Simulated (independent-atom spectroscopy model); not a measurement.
X-ray reflectivity of InP / MgO

Model calculation of the specular X-ray reflectivity by Parratt recursion with Névot-Croce roughness and Henke factors; no beam divergence or background; θ is the grazing angle of incidence, not 2θ. Photon energy 17479.3 eV; layers from the top.

```tsv
layer	density (g/cm³)	thickness (nm)	roughness of its top (nm)
InP	4.38	3.21	0.56
MgO	3.58	substrate	0.21
```

(θ (°), log₁₀ R): (0.100, -0.01), (0.150, -1.06), (0.200, -1.79), (0.250, -2.25), (0.300, -2.62), (0.350, -2.94), (0.400, -3.23), (0.450, -3.52), (0.500, -3.80), (0.550, -4.09), (0.600, -4.36), (0.650, -4.62), (0.700, -4.85), (0.750, -5.04), (0.800, -5.20), (0.850, -5.34), (0.900, -5.49), (0.950, -5.65), (1.000, -5.84), (1.050, -6.06), (1.100, -6.33), (1.150, -6.66), (1.200, -7.06), (1.250, -7.58), (1.300, -8.16), (1.350, -8.21), (1.400, -7.97), (1.450, -7.84), (1.500, -7.82), (1.550, -7.87), (1.600, -7.98), (1.650, -8.13), (1.700, -8.32), (1.750, -8.52), (1.800, -8.72), (1.850, -8.88), (1.900, -8.98)

The reflectivity stays below one half from 0.15° on. Away from its ends the grid shows 1 minimum deeper than 0.02 in log₁₀ R, and log₁₀ R is -9.0 at 1.9°.
